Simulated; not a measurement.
A starting guess for TaGe2:

```
CELL_PARAMETERS angstrom
      0.00000     3.17743     3.17743
      3.17743     0.00000     3.17743
      3.17743     3.17743     0.00000
ATOMIC_POSITIONS crystal
  Ta 0.00000 0.00000 0.00000
  Ge 0.25000 0.25000 0.25000
  Ge 0.75000 0.75000 0.75000
```

Task: What pressure does PBE (plane waves, PAW) find here?

Result: -3.4 GPa.

Task: Cell and atoms are relaxed under the start's symmetry. What changes?

Result: The volume shrinks by 3.5 % and the energy changes by -8 meV/atom; space group Fm-3m. Structure at the end of this first relaxation, on a coarse k-mesh:
```
CELL_PARAMETERS angstrom
      0.00000     3.13988     3.13988
      3.13988     0.00000     3.13988
      3.13988     3.13988     0.00000
ATOMIC_POSITIONS crystal
  Ta 0.00000 0.00000 0.00000
  Ge 0.25000 0.25000 0.25000
  Ge 0.75000 0.75000 0.75000
```

The cell is a constructed one: a structure type filled with these elements; neither database checked (COD, Materials Project) lists it. COD files the formula under space group No. 180, so this cell is another polymorph or a model. Its standing as an ambient phase is unchecked. The cell was relaxed with PBE under the symmetry of its start; whether a distortion lowers the energy is not shown. The run is not spin-polarised. Spin–orbit coupling is left out wherever it is not named.

Potentials: the later of the program's two PAW sets.
